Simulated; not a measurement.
# Nb3C5: a first pass over candidate cells

Level of theory: DFT PBE, scalar-relativistic, plane waves, PAW. Each cell gets a short relaxation within its symmetry: 420 eV, a coarse mesh through Γ, smearing of 0.2 eV, at most 16 steps to 0.08 eV/Å and 0.8 GPa. No spin polarisation. Energies are free energies per atom, good to about 0.1 eV/atom between metallic cells, end volumes are rough, and groups of ends are read at 0.1 Å.

The candidates are structure types from databases with the species swapped, cells proposed by chemical analogy and random cells on Wyckoff sites, with guessed sizes.

| # | made from | sites | V start (Å³/atom) |
| --- | --- | --- | --- |
| 1 | Ti3Al5 cell (P4/mmm) | Nb 1b, 1c, 1d; C 4i, 1a | 14.7 |
| 2 | random sites (Pm-3m) | Nb 3c; C 3d, 1a, 1b | 14.6 |
| 3 | random sites (Cmmm) | Nb 4i, 2d; C 4g, 4i, 2a | 14.4 |
| 4 | proposed by analogy (Cmcm) | Nb 8f, 4c; C 8f, 8f, 4c | 13.4 |
| 5 | random sites (I4/mmm) | Nb 4e, 2a; C 4c, 4d, 2b | 16.3 |
| 6 | random sites (Pm-3m) | Nb 3d; C 3c, 1a, 1b | 16.0 |
| 7 | random sites (P-43m) | Nb 3d; C 4e, 1b | 16.5 |
| 8 | Ti3Pd5 cell (P4/mmm) | Nb 2h, 1b; C 2g, 2h, 1a | 14.8 |
| 9 | random sites (F-43m) | Nb 4a, 4d, 4c; C 16e, 4b | 14.3 |
| 10 | random sites (P4mm) | Nb 1a, 2c; C 4f, 1a | 14.4 |
| 11 | Al3Ni5 cell (Cmmm) | Nb 2b, 4j; C 2a, 4e, 4h | 13.1 |
| 12 | Fe5Co3 cell (Im-3m) | Nb 6b; C 2a, 8c | 13.6 |
| 13 | random sites (I-43m) | Nb 6b; C 8c, 2a | 13.7 |
| 14 | Li3Mg5 cell (I4/mmm) | Nb 4c, 2b; C 8f, 2a | 18.8 |
| 15 | proposed by analogy (P-6m2) | Nb 1a, 2g; C 2h, 2i, 1d | 12.1 |
| 16 | proposed by analogy (R-3m) | Nb 3a, 6c; C 6c, 6c, 3b | 12.1 |
| 17 | Ga3Ni5 cell (Cmmm) | Nb 4j, 2a; C 4h, 4e, 2b | 12.2 |
| 18 | Ti3Al5 cell (Pmmm) | Nb 2r, 1h; C 1c, 1a, 1f, 2s | 14.7 |
| 19 | random sites (F-43m) | Nb 4c, 4a, 4b; C 4d, 16e | 15.7 |
| 20 | random sites (P6/mmm) | Nb 3g; C 3f, 2d | 13.7 |
| 21 | random sites (Pmmm) | Nb 2p, 1c; C 4v, 1a | 14.2 |
| 22 | random sites (P6/mmm) | Nb 2d, 1b; C 3f, 2c | 17.4 |
| 23 | Yb3Si5 cell (P-62m) | Nb 3f; C 2d, 3g | 16.8 |
| 24 | random sites (F-43m) | Nb 4c, 4d, 4b; C 16e, 4a | 15.8 |
| 25 | proposed by analogy (I4/mmm) | Nb 2a, 4e; C 4e, 4e, 2b | 13.4 |
| 26 | Ce3Pd5 cell (P-62m) | Nb 3g; C 3f, 2c | 14.6 |

Task: Which candidates end lowest after the short relaxation, and how do the others rank?

Result: The lowest end, though stopped early, has space group P4/mmm (No. 123) and 11.4 Å³/atom; only candidate 8 reaches it. The lowest start before relaxing, candidate 25, ends close behind. 1 other end lies within 0.1 eV/atom of it, so the top isn't resolved yet.

```
 #  E start (eV/atom)  E end (eV/atom)  end group  V end (Å³/atom)       finished  same end as
 8               1.83             0.00     P4/mmm             11.4  stopped early            -
25               0.54             0.08     I4/mmm             10.5            yes            -
 4               0.85             0.25       Cmcm             13.8            yes            -
18               2.20             0.38       Pmmm             10.1            yes            -
13               1.07             0.46      I-43m             10.1            yes            -
 2               1.15             0.51      Pm-3m             10.9            yes            -
 6               1.54             0.51      Pm-3m             10.8            yes            2
26               1.65             0.56      P-62m              9.4            yes            -
15               1.13             0.56      P-6m2              9.8            yes            -
23               2.34             0.57      P-62m              9.4            yes           26
17               1.41             0.62       Cmmm             10.6  stopped early            -
10               1.17             0.66       P4mm             10.7            yes            -
16               1.09             0.66       R-3m              9.6            yes            -
11               1.58             0.70       Cmmm             10.0            yes            -
 5               2.52             1.04     I4/mmm             12.1            yes            -
12               1.65             1.07      Im-3m             10.1            yes            -
14               3.14             1.07      Im-3m             10.1            yes           12
22               1.98             1.14     P6/mmm             11.8            yes            -
 1               2.33             1.16     P4/mmm             11.0  stopped early            -
 3               4.56             1.37       Cmmm             15.0            yes            -
 9               3.81             1.48      F-43m             14.1            yes            -
19               1.62             1.48      F-43m             14.1            yes            9
24               1.57             1.48      F-43m             14.2            yes            9
 7               2.12             1.65      P-43m             15.9            yes            -
21               5.53             1.72       Pmmm             13.1  stopped early            -
20               4.04             1.92     P6/mmm             22.9            yes            -
```

Energies count from the lowest end; groups are read at 0.1 Å. Cells stopped early, at the step cap or the time limit, are upper bounds. Ends are matched loosely, so a merged end can be a slightly distorted copy, and ends listed apart can be strained forms of one structure.

The runs shown took about 24 CPU minutes on Arm Neoverse V2, a shared host. Some structure types and database cells were kept out of the candidates from the start, so a known form may be missing.
